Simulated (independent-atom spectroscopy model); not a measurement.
Simulated ion backscattering from a thin film (Rutherford cross sections with L'Ecuyer screening, mean atomic weights, no energy loss or resonances); ideal resolution, and atoms about as light as the ion give no peak. Conditions: 1 MeV ⁴He ions, scattering angle 160°.

Question: Every element of the compound shows at least one peak. Which elements are present, and in what ratio?

```
energy (keV)  relative intensity
         722                28.3
         737                30.9
         807               100.0
```

In this model the signal per atom, relative to the largest, is 0.471 for the peak at 722, 0.515 for the peak at 737, 1.00 for the peak at 807.

Answer: Ti₃V₃Ge₅. Assignments: 722 Ti, 737 V, 807 Ge. Intensity over signal per atom gives Ti 28.3/0.471 ≈ 60, V 30.9/0.515 ≈ 60, Ge 100.0/1.00 ≈ 100, in the ratio 3 : 3 : 5.
